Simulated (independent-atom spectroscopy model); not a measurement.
Angle-resolved photoemission from 11 nm AlAs on InP

Simulated: angle-resolved photoelectron peak ratio of a uniform film on a substrate, with effective attenuation lengths from TPP-2M inelastic mean free paths (nominal band gaps) corrected for elastic scattering by the single-scattering albedo, Dirac-Hartree-Slater cross sections, magic-angle geometry in the dipole approximation. Angles are from the surface normal. Film AlAs (3.33 g/cm³) on InP (4.81 g/cm³), photon energy 1486.7 eV, peaks As 3p3/2 (film) and In 3d5/2 (substrate).

Attenuation lengths: 2.69 nm for the film peak in the film, 2.16 nm for the substrate peak in the film and 1.98 nm in the substrate.

The ratio is R = R∞·[1 − exp(−d/(L_f cos θ))]/exp(−d/(L_s cos θ)), with L_f and L_s the first two lengths and R∞ = 0.2755 the ratio of the bulk signals, which holds the third.

| emission angle (°) | film/substrate ratio |
| --- | --- |
| 0 | 43.8 |
| 10 | 47.4 |
| 20 | 61.0 |
| 30 | 97.0 |
| 40 | 210 |
